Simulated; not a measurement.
Relaxing PaSn (CuAu-type structure)

Computed with an electronic-structure code (plane waves, PAW, 420 eV cutoff): PBEsol, scalar-relativistic, collinear spin, 10×10×8 k-mesh, Gaussian smearing of 0.05 eV. The datasets are the program's generated set soft_2.

The structure was built from a prototype; whether the compound forms in it isn't claimed.

Starting cell:

```
CELL_PARAMETERS angstrom
3.50318 0.00000 0.00000
0.00000 3.50318 0.00000
0.00000 0.00000 4.59166
ATOMIC_POSITIONS crystal
Pa 0.00000 0.00000 0.00000
Sn 0.50000 0.50000 0.50000
```

Starting moments (μB, in the order of the atoms): 2.0, 0.0.

The first steps of the search for zero pressure:

```
run   level  k-mesh                                   kind  V (Å³/atom)  P (GPa)  gap on the mesh (eV)  largest moment (μB)
  1  PBEsol   6×6×4                             fixed cell        28.17    -10.3                 metal                 0.00
  2  PBEsol   6×6×4  shape and atoms relaxed, volume fixed        28.17    -10.2                 metal                 0.00
```

Q: At which volume does PBEsol reach zero pressure?

A: About 24.4 Å³/atom, about 13 % under the start.

The steps that followed:

```
run   level   k-mesh                                   kind  V (Å³/atom)  P (GPa)  E − E(final) (meV/atom)  gap on the mesh (eV)  largest moment (μB)
  3  PBEsol    6×6×4  shape and atoms relaxed, volume fixed        26.77     -7.0                        –                 metal                 0.00
  4  PBEsol    6×6×4  shape and atoms relaxed, volume fixed        25.43     -3.0                        –                 metal                 0.00
  5  PBEsol    6×6×4  shape and atoms relaxed, volume fixed        24.65      0.0                        –                 metal                 0.00
  6  PBEsol  10×10×8  shape and atoms relaxed, volume fixed        24.65     -0.8                      1.1                 metal                 0.00
  7  PBEsol  10×10×8  shape and atoms relaxed, volume fixed        24.52     -0.4                      0.1                 metal                 0.24
  8  PBEsol  10×10×8  shape and atoms relaxed, volume fixed        24.38      0.1                      0.0                 metal                 0.22
```

The final structure (symmetry read at 0.01 Å). The structure is tetragonal, space group P4/mmm (No. 123). The conventional cell has a = 3.311 Å, b = 3.311 Å, c = 4.448 Å, α = 90.00°, β = 90.00°, γ = 90.00°. Around Pa (site symmetry 4/mmm) lie 8 Sn at 3.23 Å and 4 Pa at 3.31 Å. Around Sn (site symmetry 4/mmm) lie 8 Pa at 3.23 Å and 4 Sn at 3.31 Å. (Neighbours are counted to 15 % beyond the shortest distance.)

At the final geometry the gap, band path included, is zero (metallic) and the site spin moments are Pa 0.22 μB. The equation of state gives B0 = 92 GPa and B0′ = 3.9. Against the elements' standard states, run alike and uncorrected, the formation energy is -0.17 eV/atom. The runs in the table took roughly 3 core-minutes.

For elements this heavy, spin–orbit coupling would shift levels and gaps; it isn't included here. The run wasn't fully tested for a lower electronic state. Site moments are of spin, integrated over atomic spheres.
